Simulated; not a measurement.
Be$_{2}$B:
```cif
data_B4Be8
_chemical_formula_sum 'Be8 B4'
_space_group_name_H-M_alt 'Fm-3m'
_space_group_IT_number 225
_space_group_name_Hall '-F 4 2 3'
_cell_length_a 4.50614
_cell_length_b 4.50614
_cell_length_c 4.50614
_cell_angle_alpha 90.000
_cell_angle_beta 90.000
_cell_angle_gamma 90.000
loop_
_atom_site_label
_atom_site_type_symbol
_atom_site_symmetry_multiplicity
_atom_site_Wyckoff_symbol
_atom_site_fract_x
_atom_site_fract_y
_atom_site_fract_z
_atom_site_occupancy
Be1 Be 8 c 0.25000 0.25000 0.25000 1
B1 B 4 a 0.00000 0.00000 0.00000 1
```
(The calculation used a cell of 3 atoms; values per cell refer to that cell.)

Relaxed with LDA.

### Question
Decompose the optical modes at the zone centre into irreducible representations, and say which are infrared and Raman allowed.

### Answer
Point group m-3m: Γ_opt = T1u + T2g. Infrared: T1u. Raman: T2g.

### Question
Assign frequencies (DFPT, LDA in a plane-wave PAW code).

### Answer
T2g 515, T1u 721 cm⁻¹.

The workflow started from an entry of the Crystallography Open Database (COD). Its standing as an ambient phase is unchecked. The LDA relaxation kept the symmetry of its start; phonons on a q-mesh show no instability. As this level gives no gap, phonon frequencies hold no LO–TO term and depend on the k-mesh and smearing (Fermi–Dirac, 0.1 eV here).

Potentials: the later of the program's two PAW sets.
